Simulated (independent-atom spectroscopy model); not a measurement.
Microprobe k-ratios of Si₃Rh₅

Material: Si₃Rh₅, density 9.386 g/cm³ (from a DFT-relaxed cell). k-ratios are calculated against notional pure-element standards by Monte Carlo with 8000 tracks; absorption is included, secondary fluorescence is not, and H to Be give no line.

Beam 20 keV at normal incidence, take-off angle 40°.

| line | mass share (%) | k-ratio | k / mass fraction | escaping fraction | mean depth (nm) |
| --- | --- | --- | --- | --- | --- |
| Si Kα | 14.1 | 0.110 | 0.78 | 0.56 | 300 |
| Rh Lα | 85.9 | 0.808 | 0.94 | 0.76 | 290 |

Run: 0.95 s of CPU time on 1 thread of Intel(R) Xeon(R) Processor @ 2.60GHz (shared host), peak memory 0.87 GiB. The time includes the standards where they had not yet been cached.
